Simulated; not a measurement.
MoPt$_{2}$ (MoSi2 or CaC2 type), relaxed and computed with several functionals (plane waves, PAW).

```tsv
functional	a (Å)	c (Å)	V (Å³/atom)	ΔH_f (eV/atom)
r²SCAN	3.354	8.254	15.47	-0.24
PBEsol	3.333	8.222	15.22	-0.23
PBE	3.373	8.312	15.76	-0.23
```

Constructed cells (a structure type filled with these elements, in neither database checked): MoPt2, MoSi2 or CaC2 type. All cells were relaxed under the symmetry of their starts (and spin orders); stability against distortions was not tested throughout. Rows with no word on spin ran without spin polarisation. Scalar-relativistic: spin–orbit coupling is off unless named, which matters more the heavier the elements.

Potentials: the earlier of the program's two PAW sets. The files were generated under PBE; for other functionals the program regenerates the frozen cores, and for LDA and PBEsol the local potential too.

The program is a plane-wave DFT code.

Formation energies count from the lowest solids of the elements computed at the same level, not from gases.
